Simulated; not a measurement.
La2O3:
```
CELL_PARAMETERS angstrom
     -5.68931     5.68931     5.68931
      5.68931    -5.68931     5.68931
      5.68931     5.68931    -5.68931
ATOMIC_POSITIONS crystal
  La 0.72109 0.47109 0.25000
  La 0.27891 0.52891 0.75000
  La 0.77891 0.02891 0.75000
  La 0.22109 0.97109 0.25000
  La 0.25000 0.72109 0.47109
  La 0.75000 0.27891 0.52891
  La 0.75000 0.77891 0.02891
  La 0.25000 0.22109 0.97109
  La 0.47109 0.25000 0.72109
  La 0.52891 0.75000 0.27891
  La 0.02891 0.75000 0.77891
  La 0.97109 0.25000 0.22109
  La 0.50000 0.00000 0.00000
  La 0.50000 0.50000 0.50000
  La 0.00000 0.00000 0.50000
  La 0.00000 0.50000 0.00000
  O  0.48927 0.75877 0.02658
  O  0.51073 0.24123 0.97342
  O  0.23219 0.46269 0.47342
  O  0.76781 0.53731 0.52658
  O  0.01073 0.03731 0.26950
  O  0.98927 0.96269 0.73050
  O  0.26781 0.74123 0.23050
  O  0.73219 0.25877 0.76950
  O  0.02658 0.48927 0.75877
  O  0.97342 0.51073 0.24123
  O  0.47342 0.23219 0.46269
  O  0.52658 0.76781 0.53731
  O  0.26950 0.01073 0.03731
  O  0.73050 0.98927 0.96269
  O  0.23050 0.26781 0.74123
  O  0.76950 0.73219 0.25877
  O  0.75877 0.02658 0.48927
  O  0.24123 0.97342 0.51073
  O  0.46269 0.47342 0.23219
  O  0.53731 0.52658 0.76781
  O  0.03731 0.26950 0.01073
  O  0.96269 0.73050 0.98927
  O  0.74123 0.23050 0.26781
  O  0.25877 0.76950 0.73219
```

Relaxed with r²SCAN.

Task: Map the electron localisation function on the plane through (0.250, 0.721, 0.471) spanned by u = [1, 1, 0] and v = [1, -1, 0] in lattice vectors, from r²SCAN (plane waves, PAW).

Result: x is the fraction of u, y of v (the angle between them is 90°; rows are the nearest grid lines); atoms in the plane: La at (0.00, 0.00), La at (0.50, 0.50), O at (0.36, 0.62), O at (0.86, 0.12).
```
| .%@#.          -%@@@@%-          .#@%. |
|@@#-. ..     .  -%@%%@%-           -%@@@|
|=:.-*#*=.  .=++-.:#@@%- .:::.       :=+=|
|+%@%#%@#-  =%@%#%@*. :#@@@@#=.        .+|
| .=#%%#+.  -#@@@@%-. .*@@@@#=.          |
|@@@#.       :-:..*@@@@*. :::       -%@@@|
|:+@@+          .*@%=+@@+          .*@%=:|
|%@@%-      .:-:..#@%@@#:           :#@%%|
|...       -#%@@@@*:  .+%%%#-   .=#%%#-..|
|*:       .=#@@##@%= .=%@@@%+.  -%@*=#@%*|
|:         :+#%@@#:.-:.-*%%#=.  -#@@%@@*:|
|%%%=.           =@@*+%%=       .:-:..=#%|
|+#@@=          .#@@*+@@+          .*@@%+|
|@@%- .:::.       :=+:.-*#*=.  .=++-.:#@@|
|-:..=#%#+:          =#@@@@#:  :*%@@%=.:-|
|  +%@@%@%+:        .#@@%@@#:  =%@*-#@%- |
|#*-.-#%#+-       -#%*-..--.   :+#%#=.:*#|
|:+@@+          .*@%=+@@+          .*@%=:|
|.=@@*.         .*@%=-%@*.         .*@%=.|
|%%=..=+=.    .::..=#@%=      .=*%%#-.=#%|
| .*%@@@%+.  :#@@%@@#        .=#@%==%@*. |
|=:.-*%%#=.  -#@@%@@*         :+#%@@#:.-=|
|@@#-.:--:   :*#%%*:...        :=++:.=%@@|
| .%@#.          -%@@@@%-          .#@%. |
```
Scale: ten equal steps from 0.007 (start of ' ') to 0.873 (end of '@'), in the order ' .:-=+*#%@'; x runs from 0.000 to 1.00, y from 0.000 (bottom) to 1.00 (top).

The density is the valence pseudo-density with augmentation charge, so density and ELF within about 1 Å of a nucleus are not all-electron values.

Space group Ia-3 (bixbyite). The first step of the workflow began from a Materials Project structure, measured or hypothetical; the Crystallography Open Database files this formula in space group No. 206, but the cells were not matched. It is not the phase usual at ambient conditions (space group No. 164). The cell was relaxed with r²SCAN under the symmetry of its start; its stability against distortions is not shown here. Spin–orbit coupling is left out wherever it is not named.

Potentials: the earlier of the program's two PAW sets. The files were generated under PBE; for other functionals the program regenerates the frozen cores, and for LDA and PBEsol the local potential too.
